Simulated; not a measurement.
AgI:
```yaml
crystal:
  lattice:
    - [0.00000, 3.28781, 3.28781]
    - [3.28781, 0.00000, 3.28781]
    - [3.28781, 3.28781, 0.00000]
  atoms:
    - { symbol: Ag, position: [0.00000, 0.00000, 0.00000] }
    - { symbol: I, position: [0.25000, 0.25000, 0.25000] }
```

Relaxed with r²SCAN.

Give the Bader charges and basin volumes of the independent atoms, r²SCAN in a plane-wave PAW code.



```json
[
 {"atom": "Ag1", "Bader charge (e)": "+0.35", "Bader volume (Å³)": "25.9"},
 {"atom": "I2", "Bader charge (e)": "-0.35", "Bader volume (Å³)": "44.9"}
]
```

Space group F-43m (zinc blende). Symmetry was held in the r²SCAN relaxation. No spin polarisation was allowed. Spin–orbit coupling is left out wherever it is not named.

Potentials: the earlier of the program's two PAW sets. The files were generated under PBE; for other functionals the program regenerates the frozen cores, and for LDA and PBEsol the local potential too.
